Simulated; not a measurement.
The relaxed structure here is a generated cell of Mo: the first start was made by a random draw of sites in a space group, and the end was not matched to a known phase here, so it may be hypothetical. Known forms of Mo include space group No. 229.

The end point of a relaxation of Mo. Computed with r2SCAN (plane waves to 500 eV, PAW, scalar-relativistic).

```cif
data_Mo
_chemical_formula_sum 'Mo1'
_space_group_name_H-M_alt 'P 1'
_space_group_IT_number 1
_cell_length_a 2.58656
_cell_length_b 2.58656
_cell_length_c 2.58656
_cell_angle_alpha 90.000
_cell_angle_beta 90.000
_cell_angle_gamma 90.000
loop_
_space_group_symop_operation_xyz
  'x, y, z'
loop_
_atom_site_label
_atom_site_type_symbol
_atom_site_fract_x
_atom_site_fract_y
_atom_site_fract_z
_atom_site_occupancy
Mo1 Mo 0.50000 0.50000 0.50000 1
```

### Question
Find the space group and the Wyckoff positions (tolerance 0.01 Å).

### Answer
Space group Pm-3m (No. 221); a = b = c = 2.587 Å, α = β = γ = 90.00°

```csv
atom,site,symmetry,x,y,z
Mo,1b,m-3m,0.5000,0.5000,0.5000
```

This is the AFLOW prototype A_cP1_221_a (A_h).

### Question
Give the shortest distances between elements (the closest pairs, up to four, under 3.6 Å).

### Answer
Mo–Mo 2.59 Å.

The volume per atom is 17.30 Å³. The density comes out as 9.21 g/cm³ and the band gap is zero (metallic). The density of states at the Fermi level is about 1.2 states/eV/atom (0.05 eV Fermi–Dirac broadening, 18×18×18 k-mesh).

No spin polarisation in the result.

The run could not lower the symmetry of its start; a shaken copy of this end point relaxes with r2SCAN to Im-3m (No. 229), 1.22 eV/atom lower.
